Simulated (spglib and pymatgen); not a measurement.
Space group I-42d (No. 122); a = b = 5.863 Å, c = 11.775 Å, α = β = γ = 90.00°

```
atom  site  symmetry       x       y       z
----  ----  --------  ------  ------  ------
Zn      4a      -4..  0.0000  0.0000  0.0000
Sn      4b      -4..  0.0000  0.0000  0.5000
As      8d       .2.  0.2267  0.2500  0.1250
```

**Question.** How many optical modes are there at Γ, of which symmetry, and which show in IR and Raman spectra?

**Answer.** Point group -42m, 8 atoms in the primitive cell, 24 modes. Γ = A1 + 2A2 + 3B1 + 4B2 + 7E. Acoustic: B2 + E. IR active: 3B2 + 6E. Raman active: A1 + 3B1 + 3B2 + 6E. Silent: 2A2. (Labels as in phonopy's character tables, standard setting.)

Coordinates from mp-5190 of the Materials Project (computed, not measured). Analysis: spglib and pymatgen, 0.01 Å.
